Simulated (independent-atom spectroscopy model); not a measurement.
## K₃ScCl₆: electron backscattering and penetration

Material: K₃ScCl₆, density 1.91 g/cm³ (from a DFT-relaxed cell). Monte Carlo simulation with 6000 electron tracks, free-atom Dirac elastic cross sections and the Joy-Luo stopping power; no straggling, secondaries or channelling.

Input settings:

```yaml
task: "sem"
elements: ["K", "Sc", "Cl"]
counts: [3, 1, 6]
density: 1.91   # g/cm^3
beam_energy: [7, 15, 30]   # keV
tilt: 0   # deg
```

Beam tilt 0° from the normal.

```
beam (keV)  backscatter coefficient  mean exit energy / beam energy  depth holding 99 % of tracks (nm)  median deposition depth (nm)  radius holding 90 % of exits (nm)
         7                     0.22                            0.64                                780                           270                                460
        15                     0.21                            0.64                               2800                           970                               1700
        30                     0.20                            0.63                               9300                          3300                               5600
```

Run: 2.2 s of CPU time on 1 thread of Intel(R) Xeon(R) Processor @ 2.60GHz (shared host), peak memory 0.87 GiB.
